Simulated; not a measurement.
hypothetical Ti (diamond)

```yaml
crystal:
  lattice:
    - [0.00000, 2.83954, 2.83954]
    - [2.83954, 0.00000, 2.83954]
    - [2.83954, 2.83954, 0.00000]
  atoms:
    - { symbol: Ti, position: [0.25000, 0.25000, 0.25000] }
    - { symbol: Ti, position: [0.00000, 0.00000, 0.00000] }
```

This relaxed cell (volume V₀) is scaled evenly in all directions, its shape held. Symmetry pins the atoms to their sites.

Calculation: PBE (plane waves to 420 eV, PAW, scalar-relativistic). k mesh 14×14×14 (Γ-centred), Fermi-Dirac smearing 0.05 eV. Compression counts positive. Ti is run without spin polarisation. Ti was placed on the diamond prototype; in this space group it isn't among the measured cells at hand, so it is a hypothetical phase, unless it forms under other conditions; at ambient pressure Ti is hcp (space group No. 194), and bcc (No. 229) at high temperature. Ti was relaxed with its symmetry unable to fall.

At one point of the scan the stress tensor (GPa) is:

```
    1.5      0.0      0.0
    0.0      1.5      0.0
    0.0      0.0      1.5
```

Question: Which point is it?
A. V/V₀ = 0.980
B. V/V₀ = 0.960
C. V/V₀ = 0.940

Answer: B, V/V₀ = 0.960

(A scan under strain: stresses follow from slopes of the energy per volume, elastic moduli from its curvatures.)
